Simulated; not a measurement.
An input:

Input:
```yaml
crystal:
  lattice:
    - [-2.189450687, 2.189450687, 7.3794176961]
    - [2.189450687, -2.189450687, 7.3794176961]
    - [2.189450687, 2.189450687, -7.3794176961]
  atoms:
    - { symbol: La, position: [0.0002952862, 0.5002952862, 0.5] }
    - { symbol: La, position: [0.2502952862, 0.2502952862, 0.0] }
    - { symbol: Al, position: [0.4171356155, 0.9171356155, 0.5] }
    - { symbol: Al, position: [0.6671356155, 0.6671356155, 0.0] }
    - { symbol: Ge, position: [0.5840790983, 0.0840790983, 0.5] }
    - { symbol: Ge, position: [0.8340790983, 0.8340790983, 0.0] }
kpoints:
  mp_grid: { grid: [13, 13, 13] }
hamiltonian:
  xc: r2scan
  pseudopotentials: { kind: paw }
scf:
  occupations: { method: gaussian, width: 0.05 }
relax:
  f_tol: 0.01
  max_steps: 60
  cell: { stress_tol: 0.008 }
output: { eigenvalues: true }
```

Q: How many symmetry operations and irreducible k-points will the run report?

A: 8 operations, 196 of 2197 k-points.

Q: With a cutoff of 500 eV, how many plane waves at Γ?

A: 3595.

It took around 11 core-minutes (rough) on shared server cores.

Space group I4_1md. The first step of the workflow began from a Materials Project structure, measured or hypothetical; the Crystallography Open Database files this formula in space group No. 109, but the cells were not matched. Whether it is the stable phase at ambient conditions was not checked. Symmetry was held in the r²SCAN relaxation; whether a distortion lowers the energy is not shown. Spin–orbit coupling is left out wherever it is not named.

Potentials: the later of the program's two PAW sets.

The program is a plane-wave DFT code.
